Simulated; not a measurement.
Input file for the program:

Input:
```yaml
crystal:
  lattice:
    - [0.0, 1.8354995495, -7.0356020037]
    - [0.0, 1.8354995495, 7.0356020037]
    - [3.6748099646, 0.0, 0.0]
  atoms:
    - { symbol: Ti, position: [0.0988565275, 0.9011434725, 0.0] }
    - { symbol: Ti, position: [0.9007795676, 0.0992204324, 0.5] }
    - { symbol: Al, position: [0.2487341135, 0.7512658865, 0.5] }
    - { symbol: Ge, position: [0.7513736129, 0.2486263871, 0.0] }
    - { symbol: Ge, position: [0.4338360003, 0.5661639997, 0.0] }
    - { symbol: Ge, position: [0.5664301782, 0.4335698218, 0.5] }
kpoints:
  mp_grid: { grid: [12, 12, 11] }
hamiltonian:
  xc: r2scan
  pseudopotentials: { kind: paw }
scf:
  occupations: { method: gaussian, width: 0.05 }
relax:
  f_tol: 0.01
  max_steps: 60
  cell: { stress_tol: 0.015 }
output: { eigenvalues: true }
```

Output (shortened):

```
Pseudopotential: Ti, paw, valence charge 12
Pseudopotential: Al, paw, valence charge 3
Pseudopotential: Ge, paw, valence charge 14
Functional definition: r2SCAN
Crystal: 6 atoms, lattice volume = 94.912 Å³
Basis set: ecut = 500 eV, 2407 PW (Γ), exchange–correlation on 216×216×108 points (64 copies of the dense FFT grid, shifted against one another)
Bands: 42, of which v1, the nominal top of the filled ones, is band 35 counted from 1 (34 counted from 0)
Symmetry: 4 space group operations
Space group: Amm2 (ITA 38), of the structure as read, at distance tolerance 4.6e-5 Å
k-points: 258 of 1584 (time reversal used)
SCF iter   1: F=—  HF=-18460.665253 eV  |F-HF|=—  |Δ(HF+E_count)|=         —  Δρ=1.54e-2  dr2=3.14e-1  dr2_τ=3.47e-2  ethr=1.77e-3  ⟨swp⟩=6.3  Hψ=45937  notcnv=0
preconditioner: auto → Kerker (q_TF=auto, 2.587 Å⁻¹)
SCF iter   2: F=—  HF=-18460.734146 eV  |F-HF|=—  |Δ(HF+E_count)|=   6.89e-2  Δρ=4.03e-3  dr2=1.22e-2  dr2_τ=5.40e-3  ethr=4.55e-4  ⟨swp⟩=2.5  Hψ=22893  notcnv=0  defer=494
SCF iter   3: F=—  HF=-18460.737027 eV  |F-HF|=—  |Δ(HF+E_count)|=   2.88e-3  Δρ=2.42e-3  dr2=4.46e-3  dr2_τ=2.35e-4  ethr=1.77e-5  ⟨swp⟩=2.9  Hψ=19832  notcnv=0  defer=494
SCF iter   4: F=—  HF=-18460.739095 eV  |F-HF|=—  |Δ(HF+E_count)|=   2.07e-3  Δρ=1.55e-3  dr2=4.99e-3  dr2_τ=1.92e-4  ethr=6.46e-6  ⟨swp⟩=2.0  Hψ=19614  notcnv=0  defer=494
SCF iter   5: F=—  HF=-18460.738746 eV  |F-HF|=—  |Δ(HF+E_count)|=   3.49e-4  Δρ=3.10e-4  dr2=1.08e-4  dr2_τ=4.66e-6  ethr=6.46e-6  ⟨swp⟩=2.0  Hψ=12506  notcnv=0  defer=494
SCF iter   6: F=—  HF=-18460.738777 eV  |F-HF|=—  |Δ(HF+E_count)|=   3.15e-5  Δρ=1.02e-4  dr2=1.65e-5  dr2_τ=4.12e-7  ethr=1.57e-7  ⟨swp⟩=2.0  Hψ=12910  notcnv=0  defer=494
SCF iter   7: F=—  HF=-18460.738854 eV  |F-HF|=—  |Δ(HF+E_count)|=   7.67e-5  Δρ=3.74e-5  dr2=1.37e-6  dr2_τ=5.09e-8  ethr=2.39e-8  ⟨swp⟩=2.0  Hψ=17654  notcnv=0  defer=494
SCF iter   8: F=—  HF=-18460.738854 eV  |F-HF|=—  |Δ(HF+E_count)|=   5.50e-8  Δρ=1.78e-5  dr2=5.12e-7  dr2_τ=1.56e-8  ethr=1.99e-9  ⟨swp⟩=2.0  Hψ=17183  notcnv=0  defer=494
SCF iter   9: F=-18460.738854 eV  HF=-18460.738854 eV  |F-HF|=2.98e-8  |Δ(HF+E_count)|=   6.23e-8  Δρ=6.38e-6  dr2=7.01e-8  dr2_τ=1.10e-9  ethr=1.45e-10  ⟨swp⟩=7.6  Hψ=41576  notcnv=0
SCF 1 converged in 9 iterations: F = -18460.738854 eV  dr2 = 7.01e-8
relax step   1: F+E_penalty+E_count = -18460.73885372 eV  Δ(F+E_penalty+E_count) = +0.000e0 eV  max|allowed force component| = 1.180e-2 eV/Å  Δτ_max = 0.0000 Å  P = +0.004 GPa  Ω = 94.912 Å³  (9 SCF iters, dr2 threshold 1.00e-7 eV, accepted)
Crystal: 6 atoms, lattice volume = 94.904 Å³
iter 1 solved again at ethr=2.10e-7 eV; its pass at ethr=3.10e-3 eV (dr2=1.45e-4 eV) is discarded
SCF iter   1: F=—  HF=-18460.738549 eV  |F-HF|=—  |Δ(HF+E_count)|=         —  Δρ=1.86e-4  dr2=1.39e-4  dr2_τ=4.27e-4  ethr=2.10e-7  ⟨swp⟩=1.7  Hψ=37457  notcnv=0
preconditioner: auto → Kerker (q_TF=auto, 2.587 Å⁻¹)
SCF iter   2: F=—  HF=-18460.738792 eV  |F-HF|=—  |Δ(HF+E_count)|=   2.42e-4  Δρ=1.09e-4  dr2=6.94e-5  dr2_τ=3.04e-7  ethr=2.01e-7  ⟨swp⟩=2.0  Hψ=19432  notcnv=0
SCF iter   3: F=—  HF=-18460.738784 eV  |F-HF|=—  |Δ(HF+E_count)|=   7.73e-6  Δρ=1.45e-4  dr2=4.85e-5  dr2_τ=1.67e-6  ethr=1.01e-7  ⟨swp⟩=2.0  Hψ=12796  notcnv=0
SCF iter   4: F=—  HF=-18460.738778 eV  |F-HF|=—  |Δ(HF+E_count)|=   5.79e-6  Δρ=4.31e-5  dr2=3.24e-6  dr2_τ=1.58e-7  ethr=7.03e-8  ⟨swp⟩=2.0  Hψ=11765  notcnv=0
SCF iter   5: F=—  HF=-18460.738853 eV  |F-HF|=—  |Δ(HF+E_count)|=   7.48e-5  Δρ=2.06e-5  dr2=2.95e-7  dr2_τ=1.33e-8  ethr=4.69e-9  ⟨swp⟩=2.0  Hψ=11758  notcnv=0
SCF iter   6: F=—  HF=-18460.738853 eV  |F-HF|=—  |Δ(HF+E_count)|=   1.16e-7  Δρ=4.85e-6  dr2=3.16e-8  dr2_τ=1.52e-9  ethr=4.27e-10  ⟨swp⟩=2.0  Hψ=18241  notcnv=0
SCF iter   7: F=—  HF=-18460.738853 eV  |F-HF|=—  |Δ(HF+E_count)|=   4.45e-9  Δρ=3.57e-6  dr2=1.43e-8  dr2_τ=8.37e-10  ethr=1.26e-11  ⟨swp⟩=4.0  Hψ=32617  notcnv=0
SCF iter   8: F=-18460.738853 eV  HF=-18460.738853 eV  |F-HF|=5.46e-11  |Δ(HF+E_count)|=  8.95e-10  Δρ=8.57e-7  dr2=1.01e-9  dr2_τ=1.67e-11  ethr=1.26e-11  ⟨swp⟩=4.0  Hψ=32449  notcnv=0
SCF 2 converged in 8 iterations: F = -18460.738853 eV  dr2 = 1.01e-9
relax step   2: F+E_penalty+E_count = -18460.73885296 eV  Δ(F+E_penalty+E_count) = +7.603e-7 eV  max|allowed force component| = 1.480e-2 eV/Å  Δτ_max = 0.0020 Å  P = +0.012 GPa  Ω = 94.904 Å³  energy of the carried Pulay correction = +3.312e-6 eV  (8 SCF …
Crystal: 6 atoms, lattice volume = 94.910 Å³
iter 1 solved again at ethr=6.88e-8 eV; its pass at ethr=3.10e-3 eV (dr2=4.74e-5 eV) is discarded
SCF iter   1: F=—  HF=-18460.738718 eV  |F-HF|=—  |Δ(HF+E_count)|=         —  Δρ=1.04e-4  dr2=4.55e-5  dr2_τ=1.45e-4  ethr=6.88e-8  ⟨swp⟩=1.2  Hψ=37200  notcnv=0
preconditioner: auto → Kerker (q_TF=auto, 2.587 Å⁻¹)
SCF iter   2: F=—  HF=-18460.738798 eV  |F-HF|=—  |Δ(HF+E_count)|=   8.05e-5  Δρ=5.93e-5  dr2=2.27e-5  dr2_τ=7.63e-8  ethr=6.60e-8  ⟨swp⟩=2.0  Hψ=19443  notcnv=0
SCF iter   3: F=—  HF=-18460.738796 eV  |F-HF|=—  |Δ(HF+E_count)|=   1.88e-6  Δρ=4.01e-5  dr2=3.77e-6  dr2_τ=1.20e-7  ethr=3.29e-8  ⟨swp⟩=2.0  Hψ=12815  notcnv=0
SCF iter   4: F=—  HF=-18460.738871 eV  |F-HF|=—  |Δ(HF+E_count)|=   7.43e-5  Δρ=2.95e-5  dr2=1.44e-6  dr2_τ=6.33e-8  ethr=5.46e-9  ⟨swp⟩=2.0  Hψ=12647  notcnv=0
SCF iter   5: F=—  HF=-18460.738871 eV  |F-HF|=—  |Δ(HF+E_count)|=   8.79e-8  Δρ=1.25e-5  dr2=1.03e-7  dr2_τ=5.45e-9  ethr=2.09e-9  ⟨swp⟩=2.0  Hψ=11519  notcnv=0
SCF iter   6: F=—  HF=-18460.738871 eV  |F-HF|=—  |Δ(HF+E_count)|=   4.36e-8  Δρ=6.12e-6  dr2=5.31e-8  dr2_τ=3.39e-9  ethr=1.50e-10  ⟨swp⟩=2.0  Hψ=18470  notcnv=0
SCF iter   7: F=—  HF=-18460.738871 eV  |F-HF|=—  |Δ(HF+E_count)|=   3.99e-9  Δρ=1.81e-6  dr2=3.45e-9  dr2_τ=1.69e-10  ethr=7.70e-11  ⟨swp⟩=2.6  Hψ=17799  notcnv=0
SCF iter   8: F=—  HF=-18460.738871 eV  |F-HF|=—  |Δ(HF+E_count)|=   1.19e-9  Δρ=6.11e-7  dr2=5.11e-10  dr2_τ=7.08e-12  ethr=5.01e-12  ⟨swp⟩=2.0  Hψ=17982  notcnv=0
SCF iter  11: F=-18460.738871 eV  HF=-18460.738871 eV  |F-HF|=3.64e-12  |Δ(HF+E_count)|=  3.64e-12  Δρ=2.84e-8  dr2=9.00e-13  dr2_τ=2.68e-14  ethr=1.00e-12  ⟨swp⟩=5.0  Hψ=40220  notcnv=0
SCF 3 converged in 11 iterations: F = -18460.738871 eV  dr2 = 9.00e-13
relax step   3: F+E_penalty+E_count = -18460.73887074 eV  Δ(F+E_penalty+E_count) = -1.703e-5 eV  max|allowed force component| = 1.257e-3 eV/Å  Δτ_max = 0.0009 Å  P = +0.004 GPa  Ω = 94.910 Å³  energy of the carried Pulay correction = +6.713e-7 eV  (11 SCF iters, accepted)
Crystal: 6 atoms, lattice volume = 94.910 Å³
iter 1 solved again at ethr=6.69e-9 eV; its pass at ethr=3.10e-3 eV (dr2=4.62e-6 eV) is discarded
SCF iter   1: F=—  HF=-18460.738870 eV  |F-HF|=—  |Δ(HF+E_count)|=         —  Δρ=4.71e-7  dr2=2.88e-11  dr2_τ=2.10e-10  ethr=6.69e-9  ⟨swp⟩=3.3  Hψ=71419  notcnv=0
preconditioner: auto → Kerker (q_TF=auto, 2.587 Å⁻¹)
SCF iter   2: F=—  HF=-18460.738870 eV  |F-HF|=—  |Δ(HF+E_count)|=  5.09e-10  Δρ=2.50e-7  dr2=9.00e-12  dr2_τ=9.26e-12  ethr=1.00e-12  ⟨swp⟩=2.7  Hψ=20055  notcnv=0
SCF iter   3: F=-18460.738870 eV  HF=-18460.738870 eV  |F-HF|=7.28e-12  |Δ(HF+E_count)|=  2.18e-11  Δρ=9.54e-8  dr2=3.61e-12  dr2_τ=1.36e-12  ethr=1.00e-12  ⟨swp⟩=6.6  Hψ=45646  notcnv=0
SCF 4 converged in 3 iterations: F = -18460.738870 eV  dr2 = 3.61e-12
relax step   4: F+E_penalty+E_count = -18460.73886953 eV  Δ(F+E_penalty+E_count) = +1.210e-6 eV  max|allowed force component| = 1.256e-3 eV/Å  Δτ_max = 0.0000 Å  P = +0.004 GPa  Ω = 94.910 Å³  stress off target by 7.58e-3 GPa  SCF on the basis re-selected at …
basis re-selected at this cell: Δ(F+E_penalty+E_count) = +1.210e-6 eV, ΔP =  0.000 GPa vs the last step
the relaxation is at rest under the 4 symmetry operations that the run kept from its start: a minimum is not shown …
SCF converged after 3 iterations
Stability not checked: this state was not tested for a lower state beside it, because too few of the mixer's solves of this state at the end of the SCF gave a …
Free energy (F): -18460.738870 eV
Harris-Foulkes:  -18460.738870 eV  (|F-HF|=7.28e-12)
Internal energy: -18460.736503 eV  (E = F + TS)
E sigma→0 (E₀):  -18460.737686 eV
Entropy (-TS):   -0.002367 eV (-0.394 meV/atom)
Fermi energy:    13.127264 eV
--- Per-component energies (eV) ---
  E_band       = -603.992014
  E_kinetic    = 908.697353
  E_local      = -8424.107261  (includes V_loc(G=0)·N_el)
  E_nonlocal   = 1285.015220
  E_hartree    = 3721.252800
  E_xc         = -434.854833
  E_vxc        = -508.078189  (∫ρ·V_xc dr)
  E_paw        = -8688.597605  (= ΣΔE_a)
  E_vpaw       = -1339.523806  (= ΣTr[D̂ρ^β])
  E_aug_tail   = 0.000237  (compensation charges beyond the density's cutoff)
  E_vtau       = 31.498783  (kinetic-family band-sum trace: ∫τ·v_τ [+ j·A + Jᵃ·Aᵃ] dr)
  E_ewald      = -6824.318094
  E_core_change = -3.824320  (= ΣΔE_core)
  E_smearing   = -0.002367  (= −TS)
  E_closure    = 0.000000  (closes the sum)
  Σ components = -18460.738870   (vs F -18460.738870, Δ=0.00e0)
  [band-id]    e_kinetic+e_local+e_nonlocal+2·e_hartree+e_vxc+e_vpaw+e_augmentation_tail+e_vtau = -603.992064   (vs E_band -603.992014, Δ=-5.00e-5)
--- Forces (eV/Å), atoms counted from 1 ---
  atom   1  Ti     0.00000000     0.00000000     0.00002415
  atom   2  Ti     0.00000000     0.00000000     0.00004451
  atom   3  Al     0.00000000     0.00000000    -0.00109716
  atom   4  Ge     0.00000000     0.00000000     0.00125609
  atom   5  Ge     0.00000000     0.00000000    -0.00061100
  atom   6  Ge     0.00000000     0.00000000     0.00038556
  max |Σ_I F_I| component: 2.15e-6 eV/Å
--- Stress (GPa, compression-positive) ---
        0.007580       0.000000       0.000000
        0.000000      -0.000185       0.000000
        0.000000       0.000000       0.004365
  P = ⅓ Tr σ = 0.0039 GPa (0.039 kbar)
--- Band table (eV; the first three rows and the last of 258) ---
  k-point 0: bands = ["-46.1815", "-46.1648", "-21.4509", "-21.4210", "-21.4111", "-21.4005", "-21.3852", "-21.3359", "-12.1387", "-12.0952", "-12.0242", "-12.0201", "-11.9922", "-11.9549", "-11.9500", "-11.9324", "-11.9104", "-11.9093", "-11.7792", …
  k-point 1: bands = ["-46.1812", "-46.1646", "-21.4508", "-21.4260", "-21.4104", "-21.4005", "-21.3875", "-21.3363", "-12.1362", "-12.0919", "-12.0244", "-12.0214", "-11.9921", "-11.9543", "-11.9515", "-11.9312", "-11.9130", "-11.9071", "-11.7797", …
  k-point 2: bands = ["-46.1805", "-46.1643", "-21.4505", "-21.4374", "-21.4141", "-21.4005", "-21.3894", "-21.3376", "-12.1288", "-12.0826", "-12.0252", "-12.0246", "-11.9924", "-11.9571", "-11.9518", "-11.9285", "-11.9161", "-11.9043", "-11.7809", …
  k-point 257: bands = ["-46.1780", "-46.1634", "-21.4714", "-21.4497", "-21.4454", "-21.4006", "-21.3710", "-21.3494", "-12.0841", "-12.0672", "-12.0258", "-12.0218", "-12.0001", "-11.9994", "-11.9364", "-11.9243", "-11.9183", "-11.8974", "-11.7846", …
--- Relaxed structure (3 steps of the walk, 2 accepted, 1 SCFs on fresh bases) ---
  F+E_penalty+E_count = -18460.73886953 eV   max|allowed force component| = 1.256e-3 eV/Å   (the final SCF, on the basis selected at the relaxed cell)
  cell:  # Å, volume = 94.9103 Å³
    - [0.0, 1.8358975807973275, -7.0343479142538685]
    - [0.0, 1.8358975807973275, 7.0343479142538685]
    - [3.674609116027841, 0.0, 0.0]
  atoms:
    - { symbol: Ti, position: [0.09890438266443774, 0.9010956173355624, 0.0] }
    - { symbol: Ti, position: [0.9007181379758822, 0.09928186202411787, 0.49999999999999994] }
    - { symbol: Al, position: [0.24877928131458754, 0.7512207186854125, 0.49999999999999994] }
    - { symbol: Ge, position: [0.7513278907437373, 0.24867210925626265, 0.0] }
    - { symbol: Ge, position: [0.4338206766510051, 0.5661793233489949, 0.0] }
    - { symbol: Ge, position: [0.5664596306503502, 0.43354036934964985, 0.49999999999999994] }
```

Cost: very roughly 19 core-minutes on shared cores.

The first step of the workflow began from a Materials Project structure, measured or hypothetical; the Crystallography Open Database copy checked does not list it. With Al and Ge taken as one species the cell has the higher symmetry Cmcm, so it may be an ordered model of a mixed-site phase. Whether it is the stable phase at ambient conditions was not checked. The cell was relaxed with r²SCAN under the symmetry of its start; its stability against distortions is not shown here. No spin polarisation was allowed. Scalar-relativistic: spin–orbit coupling is off unless named, which matters more the heavier the elements.

Potentials: the later of the program's two PAW sets.

The program is a plane-wave DFT code.
